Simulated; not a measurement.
Polymorphs of TiPbO3, each relaxed with the unnamed program at the r²SCAN level (PAW):

A: cubic perovskite (Pm-3m)
a = b = c = 3.9350 Å, α = β = γ = 90.00°

```tsv
atom	site	symmetry	x	y	z
Pb	1a	m-3m	0.0000	0.0000	0.0000
Ti	1b	m-3m	0.5000	0.5000	0.5000
O	3c	4/mm.m	0.0000	0.5000	0.5000
```

B: P4mm
a = b = 3.842 Å, c = 4.486 Å, α = β = γ = 90.00°

| atom | site | symmetry | x | y | z |
|---|---|---|---|---|---|
| Ti | 1b | 4mm | 0.5000 | 0.5000 | 0.4750 |
| Pb | 1a | 4mm | 0.0000 | 0.0000 | 0.0236 |
| O | 1b | 4mm | 0.5000 | 0.5000 | 0.8632 |
| O | 2c | 2mm. | 0.0000 | 0.5000 | 0.3721 |

Q: Put the candidates in order of energy per atom at 0 K, lowest first, for r²SCAN.

A: B (+0 meV/atom), A (+30 meV/atom)

Q: Give each one's gap.

A: A 1.92 eV; B 2.15 eV.

Not the usual ambient phase: A. Relaxed far from the usual cell of the phase: B. Unstable at this level: A. All cells were relaxed under the symmetry of their starts (and spin orders); stability against distortions was not tested throughout. Rows with no word on spin ran without spin polarisation. Spin–orbit coupling is left out wherever it is not named.

Energies hold the estimated change up to a 700 eV cutoff; steps of a few meV lie near the error of the meshes.

Potentials: the later of the program's two PAW sets.
